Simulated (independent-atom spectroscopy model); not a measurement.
Data sheet for Nb₂O₅ from an independent-atom model

Density 4.6 g/cm³ (nominal value); formula mass 266 g/mol; mass fractions Nb 69.9 %, O 30.1 %.

**Photoelectron survey.** Simulated without chemical shifts from Dirac-Slater cross sections, dipole angular factors and TPP-2M paths; analyser transmission is flat. The TPP-2M gap parameter is 3.4 eV. At this photon energy non-dipole terms are ignored and TPP-2M is extrapolated. Listed are full shells bound by more than 14 eV, with kinetic energy above 150 eV and area above 1 % of the strongest (a doublet is listed only if both partners pass the cuts on binding and kinetic energy, and then whole if its stronger partner passes 1 %); Auger lines and the 2s levels of N, O and F are left out, and shallow levels are bands in real solids.

Conditions: photon energy 2984.3 eV, 60° between source and analyser.

```tsv
binding energy (eV)	assignment	relative intensity
30.8	Nb 4p3/2	5.6
32.6	Nb 4p1/2	3.0
56.4	Nb 4s	3.9
202.3	Nb 3d5/2	15.4
205.0	Nb 3d3/2	10.8
360.6	Nb 3p3/2	37.4
376.1	Nb 3p1/2	19.8
466.6	Nb 3s	20.2
532.0	O 1s	31.0
2371.0	Nb 2p3/2	100.0
2465.0	Nb 2p1/2	47.2
2698.0	Nb 2s	19.7
```

**Photon attenuation.** Computed as the mass-weighted sum of elemental attenuation coefficients from the Elam tables.

```
hν (keV)  μ/ρ (cm²/g)  half-value layer (mm)  photo (%)  coherent (%)  incoherent (%)
   8.048        104.5                 0.0144       98.0           1.9             0.1
      15        19.23                 0.0784       94.1           5.4             0.5
    29.6        19.43                 0.0775       97.3           2.1             0.6
   59.54        2.936                  0.513       90.9           4.5             4.5
    63.5        2.471                  0.610       89.8           4.8             5.4
      80        1.345                   1.12       84.3           6.0             9.7
     100       0.7712                   1.95       76.5           7.0            16.5
   122.1       0.4884                   3.09       67.1           7.8            25.2
     511      0.08688                   17.3        6.5           2.9            90.6
     716      0.07188                   21.0        3.5           1.8            94.7
```

**X-ray optical constants.** Computed refractive index n = 1 − δ + iβ (Henke tables, independent atoms, no near-edge structure). The attenuation length counts photoabsorption alone, and no critical angle is given where β exceeds 0.3 δ.

```tsv
hν (eV)	δ	β	attenuation length (μm)	critical angle (°)
91.84	4.736e-02	1.360e-02	0.0790	17.6
183.3	1.038e-02	2.226e-03	0.242	8.26
404	2.813e-03	2.097e-03	0.116	–
4510.8	4.326e-05	4.919e-06	4.45	0.533
5414.7	3.010e-05	2.511e-06	7.26	0.445
6403.8	2.150e-05	1.353e-06	11.4	0.376
7350	1.627e-05	8.044e-07	16.7	0.327
8047.8	1.354e-05	5.712e-07	21.5	0.298
17479.3	2.771e-06	3.058e-08	185	0.135
23800	1.537e-06	6.571e-08	63.1	0.100
```

The total electron density is 1.27 per Å³.

**Electron-excited X-ray lines.** Calculated thin-foil intensities (RBEB ionisation, xraylib yields and rates) for an ideal detector. Only a fixed set of main lines is modelled (Kα, Kβ; from Sc Lℓ, Lη, Lα, Lβ1-4,6,15, Lγ1-3; from Gd Mα and Mβ, which are rough), and Siegbahn partners within 80 eV are merged at their weighted mean. Lines under 0.5 % are left out.

Conditions: 200 keV beam, spectrum up to 20 keV.

Peaks as energy (keV) (assignment, relative intensity): 0.525 (O Kα1,2, 100.0), 1.902 (Nb Lℓ, 3.2), 1.996 (Nb Lη, 0.94), 2.166 (Nb Lα1,2, 84.8), 2.257 (Nb Lβ1, 30.4), 2.312 (Nb Lβ6, 0.54), 2.329 (Nb Lβ3,4, 6.9), 2.367 (Nb Lβ2,15, 2.1), 2.462 (Nb Lγ1, 0.75), 2.664 (Nb Lγ2,3, 1.0), 16.521 (Nb Kα2, 13.7), 16.615 (Nb Kα1, 26.1), 18.617 (Nb Kβ1,3, 6.6), 18.952 (Nb Kβ2, 0.97).
